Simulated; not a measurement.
### Question
Yb (fcc (Cu type), Fm-3m) is relaxed with PBE in a plane-wave PAW code. What lattice parameters of the conventional cell result?

### Answer
a = 5.222 Å.

Its a lies well below the measured 5.49 Å. The 4f shell stays nearly full (13.8 electrons), so the metal is still essentially divalent, and the short a isn't a change to trivalent Yb.

Symmetry was held in the PBE relaxation. The workflow began spin-polarised and lost its moments. The 4f shell is in the valence. No Hubbard U is applied. Scalar-relativistic: spin–orbit coupling is off unless named, which matters more the heavier the elements.

Potentials: the later of the program's two PAW sets.
